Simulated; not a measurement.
## MnAu₃: forces and stress

Structure: MnAu3 in a generated model structure, strained or displaced out of its symmetry, 4 atoms, 32.85 Å³ an atom.

```xyz
4
Lattice="5.1079 -0.0851 0.0363 -0.0851 4.9722 -0.1077 0.0363 -0.1077 5.1777" Properties=species:S:1:pos:R:3 pbc="T T T"
Mn    2.2847    1.7652    4.2469
Au    4.8818    1.8052    4.2359
Au    2.2932    4.5018    4.1515
Au    2.3432    1.7029    6.8209
```

DFT with all electrons, full-potential LAPW; PBE, scalar-relativistic, point nuclei, basis target 0.025 meV an atom. Sampling: 2×2×2 (shift 0.5, 0.5, 0.5) k-points, Fermi–Dirac smearing of 0.15 eV. Collinear spin, started from 5, 0, 0, 0 μB on the atoms as listed. Zone sampling is far from converged. Open d or f shells end in the lowest state reached from this start, which needn't be the ground state. Atoms are numbered as listed.

(1) Predict forces, stress and pressure. Where do the moments end?

Answers

(1) 
| atom | Fx (eV/Å) | Fy (eV/Å) | Fz (eV/Å) |
| --- | --- | --- | --- |
| Mn1 | 0.069 | 3.069 | -0.080 |
| Au2 | -0.257 | 0.028 | -0.045 |
| Au3 | 0.167 | -3.000 | -0.008 |
| Au4 | 0.021 | -0.097 | 0.133 |

Pressure 1.75 GPa; stress xx yy zz yz xz xy (GPa, compression positive): -0.05 6.46 -1.15 -0.81 0.28 -1.07.

Absolute spin moment 4.64 μB a cell, net 4.15; in the spheres Mn1 3.70, Au3 0.10.

Time and hardware: the PBE single point behind this (4 atoms in its input) took 7.2 min of wall time on one thread (processor not recorded). Launch command: `dft run in.yaml --backend cpu --pin off --plain --threads 1 --events-out e.ndjson --runs-dir o`. The host was shared with other jobs. The program was a development build.
